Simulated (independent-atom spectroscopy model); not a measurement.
Simulated ion backscattering from a thin film (Rutherford cross sections with L'Ecuyer screening, mean atomic weights, no energy loss or resonances); ideal resolution, and atoms about as light as the ion give no peak. Conditions: 2 MeV ⁴He ions, scattering angle 165°.

Task: Every element of the compound shows at least one peak. Which elements are present, and in what ratio?

```tsv
energy (keV)	relative intensity
1438	47.0
1501	60.9
1610	100.0
```

In this model the signal per atom, relative to the largest, is 0.470 for the peak at 1438, 0.609 for the peak at 1501, 1.00 for the peak at 1610.

Result: TiMnGe. Assignments: 1438 Ti, 1501 Mn, 1610 Ge. Intensity over signal per atom gives Ti 47.0/0.470 ≈ 100, Mn 60.9/0.609 ≈ 100, Ge 100.0/1.00 ≈ 100, in the ratio 1 : 1 : 1.
